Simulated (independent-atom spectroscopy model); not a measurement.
# InSe: microprobe k-ratios

Material: InSe, density 5.585 g/cm³ (from a cell in the Crystallography Open Database). k-ratios are calculated against notional pure-element standards by Monte Carlo with 8000 tracks; absorption is included, secondary fluorescence is not, and H to Be give no line.

Beam 20 keV at normal incidence, take-off angle 40°.

| line | mass share (%) | k-ratio | k / mass fraction | escaping fraction | mean depth (nm) |
| --- | --- | --- | --- | --- | --- |
| In Lα | 59.3 | 0.548 | 0.92 | 0.78 | 480 |
| Se Lα | 40.7 | 0.248 | 0.61 | 0.38 | 530 |

Run: 0.79 s of CPU time on 1 thread of Intel(R) Xeon(R) Processor @ 2.60GHz (shared host), peak memory 0.87 GiB. The time includes the standards where they had not yet been cached.
